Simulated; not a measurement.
**LaAl2, a known structure type with other elements, at an estimated volume**

```
CELL_PARAMETERS angstrom
0.00000 4.03642 4.03642
4.03642 0.00000 4.03642
4.03642 4.03642 0.00000
ATOMIC_POSITIONS crystal
Al 0.62500 0.62500 0.62500
Al 0.12500 0.62500 0.62500
Al 0.62500 0.62500 0.12500
Al 0.62500 0.12500 0.62500
La 0.00000 0.00000 0.00000
La 0.25000 0.25000 0.25000
```

Level: r2SCAN, no spin polarisation; 500 eV; 7×7×7 Γ-centred mesh; fermi-dirac occupations (width 0.1 eV); the program, fixed geometry.

(1) Give the Bader charges.

(2) Are the atoms at rest?

(3) What is the formation energy?

(4) What happens at the Fermi level?

Origin: a known structure type with other elements, at an estimated volume, so it need not be a known compound. Caveats: f levels without a U or exact exchange are poorly placed.

Cost: 59 s on 1 thread of Intel(R) Xeon(R) Platinum 8259CL CPU @ 2.50GHz (Skylake/Cascade Lake), with other jobs on the host, peak memory 1 GiB (start from a saved density). The time holds forces, stress, Bader, DOS, bands, ELF.

Answers

(1) Bader charges in e: La +1.07, Al -0.54. In the mean La gives up most and Al takes most.

(2) The forces vanish by the symmetry of the sites.

(3) -0.54 eV an atom against the elements' usual phases (free molecules for gases, crystals otherwise, with no correction for O₂ or N₂), so it is bound against them; other compounds may still compete. Relaxing would lower it.

(4) It is a metal, with about 3.1 states/eV a cell as the mean within 0.25 eV of the Fermi level, mostly La d (44 %) and Al p (40 %).
